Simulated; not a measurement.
TiPbO3 (cubic perovskite, Pm-3m), plane-wave PAW PBE, all energies at zero smearing, with the estimated change up to a 700 eV cutoff added, with one set of potentials and settings (totals compare only within such a set). Cell of 5 atoms (1 Pb, 1 Ti, 3 O): -16112.359 eV.

```csv
element,reference phase,E (eV/atom)
Pb,"Fm-3m, 1 atoms in the cell",-11906.4191
Ti,"P6/mmm, 3 atoms in the cell",-2499.6739
O,"C2/m, 4 atoms in the cell, spin-polarised",-565.0000
```

Formation energy per atom, worked out: (-16112.359 − 1×(-11906.4191) − 1×(-2499.6739) − 3×(-565.0000))/5 = -2.253 eV/atom (-217 kJ per mol of atoms), at 0 K, without zero-point energy or fitted corrections.

This is a known high-temperature phase of the composition, computed here at zero pressure and temperature. Symmetry was held in the PBE relaxation. At this level the phase is dynamically unstable (imaginary phonons). No spin polarisation was allowed. The references are the lowest solids computed at this level, not always the standard phases (solids in place of the gases). Spin–orbit coupling is left out wherever it is not named.

Potentials: the later of the program's two PAW sets.
